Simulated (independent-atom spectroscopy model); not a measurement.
# YB₆: microprobe k-ratios

Material: YB₆, density 3.67 g/cm³ (from a cell in the Crystallography Open Database). Simulated microprobe data: single-scattering Monte Carlo (8000 tracks, Dirac elastic cross sections, Joy-Luo stopping), k-ratios against notional pure-element standards, absorption on the way out, no fluorescence or Coster-Kronig feeding. H to Be give no line. Absorption of lines under 1 keV comes from tables that are poor there, so their k-ratios are uncertain by tens of per cent; lines near an edge of the matrix are ill-defined too.

Beam 15 keV at normal incidence, take-off angle 40°.

| line | mass share (%) | k-ratio | k / mass fraction | escaping fraction | mean depth (nm) |
| --- | --- | --- | --- | --- | --- |
| Y Lα | 57.8 | 0.534 | 0.92 | 0.86 | 480 |
| B Kα | 42.2 | 0.243 | 0.58 | 0.14 | 550 |

Run: 0.63 s of CPU time on 1 thread of Intel(R) Xeon(R) Processor @ 2.60GHz (shared host), peak memory 0.87 GiB. The time includes the standards where they had not yet been cached.
